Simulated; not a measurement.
CuCl (zinc blende, F-43m), PBEsol in a plane-wave PAW code: ε∞ = 5.58, cell volume 37.01 Å³. Infrared-active transverse modes:

| ω_TO (cm⁻¹) | oscillator strength S_xx (e²/amu) |
|---|---|
| 168.4 | 0.04867 |

**Question.** Compute the static dielectric constant.

**Answer.** Each mode adds (4.921e7/V) S/ω²: 2.28. So ε0 = 7.87.

**Question.** What LO frequency does the Lyddane–Sachs–Teller relation give?

**Answer.** ω_LO = ω_TO √(ε0/ε∞) = 200 cm⁻¹.

Symmetry was held in the PBEsol relaxation; phonons on a q-mesh show no instability. No spin polarisation was allowed.

Potentials: the earlier of the program's two PAW sets. The files were generated under PBE; for other functionals the program regenerates the frozen cores, and for LDA and PBEsol the local potential too.
